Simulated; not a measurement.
Ag as a free-standing sheet: computed properties

Ag:
```xyz
2
Lattice="4.6249 0.0000 0.0000 -2.3125 4.0053 0.0000 0.0000 0.0000 26.0000" Properties=species:S:1:pos:R:3 pbc="T T F"
Ag     0.0000     2.6702    13.0000
Ag     2.3125     1.3351    13.0000
```
Free-standing layer in the xy plane with vacuum along z and no interaction between images.

Method: plane-wave PAW PBE. Lattice and atoms are relaxed at this level; other levels are named.

**Structure**

- In-plane lattice: a = 4.625 Å
- Distance between the outermost nuclei: 0.00 Å

**Electronic structure**

Electronic character: metallic
Work function: 4.73 eV
Gap with spin–orbit coupling: none

**Phonons**

* **Highest zone-centre frequency**: 161 cm⁻¹
* **Dynamical stability at Γ**: unstable, down to 34i cm⁻¹

Space group P6/mmm (flat honeycomb-type). The layer was typed in or built on a layer type; whether it exists free-standing was not checked. It is flat by the symmetry kept. The PBE relaxation kept the symmetry of its start. The run is not spin-polarised. As this level gives no gap, phonon frequencies hold no LO–TO term and depend on the k-mesh and smearing (Fermi–Dirac, 0.1 eV here). Scalar-relativistic: spin–orbit coupling is off unless named, which matters more the heavier the elements.

Potentials: the later of the program's two PAW sets.
